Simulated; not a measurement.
## AlB2-type PaSn2

Level of theory: DFT, PBEsol, scalar-relativistic, collinear spin; plane waves to 420 eV with PAW datasets, Γ-centred 8×8×8 mesh, 0.05 eV Gaussian smearing; PAW files: the program's generated set soft_2.

```cif
data_structure
_symmetry_space_group_name_H-M 'P6/mmm'
_symmetry_Int_Tables_number 191
_cell_length_a 5.2403
_cell_length_b 5.2403
_cell_length_c 3.0600
_cell_angle_alpha 90.000
_cell_angle_beta 90.000
_cell_angle_gamma 120.000
_cell_volume 72.77
loop_
_atom_site_label
_atom_site_type_symbol
_atom_site_symmetry_multiplicity
_atom_site_Wyckoff_symbol
_atom_site_fract_x
_atom_site_fract_y
_atom_site_fract_z
_atom_site_occupancy
Pa1 Pa 1 a 0.00000 0.00000 0.00000 1
Sn1 Sn 2 d 0.33333 0.66667 0.50000 1
```

The start was a prototype's sites filled with these elements, not a measured cell.

Magnetic state: non-magnetic, site spin moments none.

Question: Which orbitals carry the states at the Fermi level, and how many states are there?

Answer: Within 0.1 eV of it: Pa 5f 66 %, Pa 6d 17 %, Sn 5p 13 % (shares among the projected shells; no valence p shell of Pa is among them). The density of states at the Fermi level is about 5.2 states/eV per cell, averaged over 0.3 eV.

Density of states (tetrahedra, averaged over 0.5 eV; states/eV per cell of 3 atoms; energy in eV from the Fermi level; projections on Löwdin-orthogonalised atomic orbitals, summed over sites):

```csv
E,total,Pa 5f up,Pa 5f down,Sn 5p,Pa 6d down,Pa 6d up
-5.60,0.4,0.0,0.0,0.1,0.0,0.0
-5.10,0.4,0.0,0.0,0.2,0.0,0.0
-4.60,0.4,0.0,0.0,0.3,0.0,0.0
-4.10,1.2,0.0,0.0,0.8,0.1,0.1
-3.60,2.2,0.0,0.0,1.4,0.3,0.3
-3.10,1.3,0.0,0.0,0.7,0.2,0.2
-2.60,1.6,0.1,0.1,0.9,0.2,0.2
-2.10,1.8,0.1,0.1,0.9,0.2,0.2
-1.60,1.4,0.1,0.1,0.6,0.2,0.2
-1.10,1.9,0.2,0.2,0.6,0.3,0.3
-0.60,3.2,0.5,0.5,0.8,0.6,0.6
-0.10,4.7,1.4,1.3,0.7,0.5,0.5
0.40,6.3,2.5,2.5,0.4,0.3,0.3
0.90,8.6,3.7,3.7,0.5,0.2,0.2
1.40,8.1,3.0,3.0,0.5,0.4,0.4
1.90,4.3,1.3,1.3,0.3,0.5,0.5
```

The calculation's cell holds 41 valence electrons, an odd number. Without magnetic order each band takes two, so one stays part-filled and the crystal must be a metal. (Only strong correlation, outside this picture, could make a Mott insulator of it.)

Scalar-relativistic only: spin–orbit splittings of the heavy atoms' levels are missing. The run wasn't fully tested for a lower electronic state. The starting moments died out; a magnetic state reached from other starts isn't excluded.

Time and hardware: the run behind this (3 atoms in its input, 3 SCF iterations) took 6.4 s of wall time on 4 threads (processor not recorded). The program was a development build.
